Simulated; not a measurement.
**A decomposition energy, worked out: TmO**

All numbers below come from an electronic-structure code, DFT PBE, scalar-relativistic, plane waves, PAW, and for the lanthanide a 4f-in-core norm-conserving potential. All cells share a 690 eV cutoff and Γ-centred k meshes spaced at most about 0.3 Å⁻¹ (about 0.25 or finer for metals, 2π included). No spin polarisation.

Formation energies are uncorrected and refer to the elements' standard structures at the same level (O₂ as a molecule).

These are static total energies at zero pressure. In TmO P-6m2 an odd number of valence electrons (the lanthanide is held trivalent, its 4f shell in the core) allows no gap without spin; another valence of the lanthanide, a larger cell or a magnetic state could open one.

A trial structure of TmO (reached from: TcRu type (P-6m2); relaxed: space group P-6m2 (No. 187), a = 3.194 Å, c = 3.081 Å) has a formation energy of -2.497 eV/atom. At its composition the lowest mixture among the elements and 1 reference phase computed alike (others may be missing) consists of these:

```csv
phase,source,ΔE_f (eV/atom)
Tm (solid),element,0.000
Tm2O3 (Ia-3),Materials Project,-3.656
```

Problem. Write the balanced decomposition and find its energy per atom, per formula unit and per mole of formula units.

Solution. Balancing Tm and O gives 3 TmO → Tm + Tm2O3. The left side holds 6 atoms, and the products take 1/6 (Tm) and 5/6 (Tm2O3) of them. The mixture therefore lies at 1/6 × (0.000) + 5/6 × (-3.656) = -3.047 eV/atom. The reaction energy is -3.047 − (-2.497) = -0.550 eV/atom. Times 2 atoms that is -1.100 eV per TmO, and times 96.485 it is -106 kJ per mole of TmO. Decomposition is downhill, so the trial structure is unstable against this mixture.

The lanthanide is trivalent by construction, without f bands, f moments or other valences. The reference runs of the other elements, and any phases without the lanthanide, used 420 eV, which shifts energies against them by under 10 meV/atom. The lanthanide's reference is the lowest of its hcp, dhcp and fcc cells.
